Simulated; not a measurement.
## Coordination and ³³S quadrupole coupling in MgCrInS4

Cell: a Materials Project structure (computed, not necessarily an observed phase), atoms as given.

Space group Imma (No. 74); a = 7.3672, b = 7.5164, c = 10.6154 Å.

| site | Wyckoff | site symmetry | x | y | z |
| --- | --- | --- | --- | --- | --- |
| Mg | 4e | mm2 | 0.5000 | 0.2500 | 0.3742 |
| Cr | 4d | .2/m. | 0.7500 | 0.7500 | 0.2500 |
| In | 4b | 2/m.. | 0.5000 | 0.5000 | 0.0000 |
| S7 | 8h | m.. | 0.5000 | 0.9680 | 0.2491 |
| S8 | 8i | .m. | 0.2430 | 0.7500 | 0.4791 |

One atom of each set is listed; the run and its k-mesh use a cell of 14 atoms with edges of 7.47, 7.47, 7.47 Å.

The numbers come from a DFT calculation (PBE, plane waves and PAW, scalar-relativistic, collinear spin, 420 eV cutoff, Γ-centred 5×5×5 k-points, Fermi–Dirac smearing 0.02 eV). Start moments as typed (μB): 3 on each Cr, none on the rest.

Q(³³S) = -69.40 mb.

Task: Rank these S sites by |C_Q|, smallest first.
A. S7: 2 Cr at 2.47 Å, 1 Mg at 2.50 Å, 1 In at 2.66 Å
B. S8: 1 Cr at 2.43 Å, 1 Mg at 2.45 Å, 2 In at 2.60 Å

Result: B (2.36 MHz, η = 0.96), A (3.17 MHz, η = 0.39).

Like point charges on the first shell alone (each adding as 1/d³) would put S8 above S7: the covalent part of each bond and the atoms beyond the first shell count as well.

Without spin–orbit coupling (the program notes it for In) the gradients can shift by some per cent, and by up to a factor of two, as the program warns. All moments are parallel here, as the start or the cell imposes; many such compounds order antiparallel, where fields and spin densities carried over to other atoms largely cancel. The magnetic order is the one that the run reached from its start moments, not necessarily the measured one.

Time and hardware: the run behind this (14 atoms in its input) took 2 min of wall time on one thread of Arm Neoverse V2, with a peak memory of 1.2 GiB. The command was `dft run input.yaml --threads 1 --pin off --max-ram 3072MiB --backend cpu --events-out ev --progress --plain --runs-dir out`. The host was shared with other jobs. The program was a development build.
